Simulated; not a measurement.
Relaxed-ion elastic tensor of Ag (simple cubic, Pm-3m) in GPa (Voigt order), PBEsol (plane waves, PAW); density 9.25 g/cm³, 19.36 Å³ per atom.

```
  239   13.4   13.4    0.0    0.0    0.0
 13.4    239   13.4    0.0    0.0    0.0
 13.4   13.4    239    0.0    0.0    0.0
  0.0    0.0    0.0  -15.3    0.0    0.0
  0.0    0.0    0.0    0.0  -15.3    0.0
  0.0    0.0    0.0    0.0    0.0  -15.3
```

Question: Is the crystal mechanically stable?

Answer: No: the smallest eigenvalue of C is -15.3 GPa.

The cell is a constructed one: a structure type filled with these elements; neither database checked (COD, Materials Project) lists it. It is not the phase usual at ambient conditions (space group No. 225). Symmetry was held in the PBEsol relaxation. At this level the phase is mechanically unstable. The run is not spin-polarised. As this level gives no gap, shear constants depend on the k-mesh and smearing (Fermi–Dirac, 0.1 eV here).

Potentials: the earlier of the program's two PAW sets. The files were generated under PBE; for other functionals the program regenerates the frozen cores, and for LDA and PBEsol the local potential too.
